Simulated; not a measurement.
Mn3SiN:
```cif
data_Mn6N2Si2
_chemical_formula_sum 'Si2 N2 Mn6'
_space_group_name_H-M_alt 'P 1'
_space_group_IT_number 1
_cell_length_a 5.63404
_cell_length_b 5.63404
_cell_length_c 5.63404
_cell_angle_alpha 57.502
_cell_angle_beta 57.502
_cell_angle_gamma 57.502
loop_
_space_group_symop_operation_xyz
  'x, y, z'
loop_
_atom_site_label
_atom_site_type_symbol
_atom_site_fract_x
_atom_site_fract_y
_atom_site_fract_z
_atom_site_occupancy
Si1 Si 0.00000 0.00000 0.00000 1
N1 N 0.25000 0.25000 0.25000 1
Mn1 Mn 0.50000 0.00000 0.00000 1
Mn2 Mn 0.00000 0.00000 0.50000 1
Mn3 Mn 0.00000 0.50000 0.00000 1
Si2 Si 0.50000 0.50000 0.50000 1
N2 N 0.75000 0.75000 0.75000 1
Mn4 Mn 0.00000 0.50000 0.50000 1
Mn5 Mn 0.50000 0.50000 0.00000 1
Mn6 Mn 0.50000 0.00000 0.50000 1
```
The run is spin-polarised.

This is the r²SCAN-relaxed structure.

All from DFT-r²SCAN with PAW potentials, unless another level is named. Give the magnetic order.

antiferromagnetic.

Space group R-3m. The start of the workflow was typed in or built on a structure type; neither database checked (COD, Materials Project) lists it. Its standing as an ambient phase is unchecked. Symmetry was held in the r²SCAN relaxation, as lowered by the spin order; its stability against distortions is not shown here. The final state is antiferromagnetic, chosen from 4 collinear starts compared on coarse meshes (ties went to the first, and starts can fall back to one state), not a proven ground state. Other orbital occupations within this spin state were not tried. No Hubbard U is applied. For itinerant 3d metals, meta-GGAs of the SCAN family and hybrids are commonly reported to give too large moments.

Potentials: the earlier of the program's two PAW sets. The files were generated under PBE; for other functionals the program regenerates the frozen cores, and for LDA and PBEsol the local potential too.
